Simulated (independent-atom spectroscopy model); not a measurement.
Simulated survey. Each area is atoms × Dirac-Hartree-Slater cross section × dipole angular factor (unpolarised light) × TPP-2M mean free path, with flat transmission and tabulated elemental binding energies, so there are no chemical shifts. The TPP-2M gap parameter is set to 0, which shortens the paths if the solid is an insulator. Listed are full shells bound by more than 14 eV, with kinetic energy above 150 eV and area above 1 % of the strongest (a doublet is listed only if both partners pass the cuts on binding and kinetic energy, and then whole if its stronger partner passes 1 %); Auger lines and the 2s levels of N, O and F are left out, and shallow levels are bands in real solids. Conditions: photon energy 1486.7 eV, 54.7° between source and analyser; density 7.287 g/cm³.

Q: Every element of the compound shows at least one peak. Which elements are present, and in what ratio?

```csv
binding energy (eV),relative intensity
52.7,24.8
91.3,11.0
102.5,4.7
105.3,3.2
188.0,3.4
196.0,3.3
205.8,1.6
274.7,1.3
706.8,100.0
719.9,51.2
836.0,19.2
844.6,38.1
853.0,13.0
1128.0,5.8
1209.0,2.2
```

In this model the signal per atom, relative to the largest, is 0.435 for the peak at 706.8, 1.00 for the peak at 836.0, 0.0293 for the peak at 188.0.

A: LaFe₁₂B₆. Assignments: 52.7 Fe 3p, 91.3 Fe 3s, 102.5 La 4d5/2, 105.3 La 4d3/2, 188.0 B 1s, 196.0 La 4p3/2, 205.8 La 4p1/2, 274.7 La 4s, 706.8 Fe 2p3/2, 719.9 Fe 2p1/2, 836.0 La 3d5/2, 844.6 Fe 2s, 853.0 La 3d3/2, 1128.0 La 3p3/2, 1209.0 La 3p1/2. Intensity over signal per atom gives Fe 100.0/0.435 ≈ 230, La 19.2/1.00 ≈ 19, B 3.4/0.0293 ≈ 110, in the ratio 12 : 1 : 6.
